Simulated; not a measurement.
SnTeO₃:
```yaml
crystal:
  lattice:
    - [3.26488, 1.88498, 4.74206]
    - [-3.26488, 1.88498, 4.74206]
    - [0.00000, -3.76996, 4.74206]
  atoms:
    - { symbol: Sn, position: [0.52998, 0.52998, 0.52998] }
    - { symbol: Sn, position: [0.02998, 0.02998, 0.02998] }
    - { symbol: Te, position: [0.81459, 0.81459, 0.81459] }
    - { symbol: Te, position: [0.31459, 0.31459, 0.31459] }
    - { symbol: O, position: [0.39240, 0.15561, 0.63451] }
    - { symbol: O, position: [0.63451, 0.39240, 0.15561] }
    - { symbol: O, position: [0.15561, 0.63451, 0.39240] }
    - { symbol: O, position: [0.13451, 0.65561, 0.89240] }
    - { symbol: O, position: [0.65561, 0.89240, 0.13451] }
    - { symbol: O, position: [0.89240, 0.13451, 0.65561] }
```

Relaxed with PBE. Special points in fractions of this cell's reciprocal vectors: Γ (0.000, 0.000, 0.000); T (0.500, 0.500, 0.500); H2 (0.728, 0.272, 0.500); H0 (0.500, -0.272, 0.272); L (0.500, 0.000, 0.000); S0 (0.386, -0.386, 0.000); S2 (0.614, 0.000, 0.386); F (0.500, 0.000, 0.500).

Task: List the band energies nearest the valence-band maximum at these points for PBE (plane waves, PAW).

Result: In eV from the valence-band maximum; about four levels below and three above (degenerate sets whole), none deeper than 8.9 eV; points with the same levels are listed once.

```tsv
k	below	above
Γ	-1.71 -1.71 -0.23 0.00	2.73 2.73 4.43 4.43
T	-1.30 -1.30 -0.15 -0.15	3.45 3.45 3.45 3.45
H2	-1.26 -1.26 -0.26 -0.26	2.70 2.70 3.59 3.59
L	-1.30 -1.30 -0.39 -0.39	2.94 2.94 3.79 3.79
S0	-1.57 -1.32 -0.31 -0.22	2.45 2.92 3.21
F	-1.61 -1.54 -0.16 -0.15	2.48 2.95 3.24
```

Space group R3c. The start of the workflow was typed in or built on a structure type; neither database checked (COD, Materials Project) lists it. Whether it is the stable phase at ambient conditions was not checked. The PBE relaxation kept the symmetry of its start; whether a distortion lowers the energy is not shown. The volume moved by 33 % from the start of the relaxation. Scalar-relativistic: spin–orbit coupling is off unless named, which matters more the heavier the elements.

Potentials: the later of the program's two PAW sets.
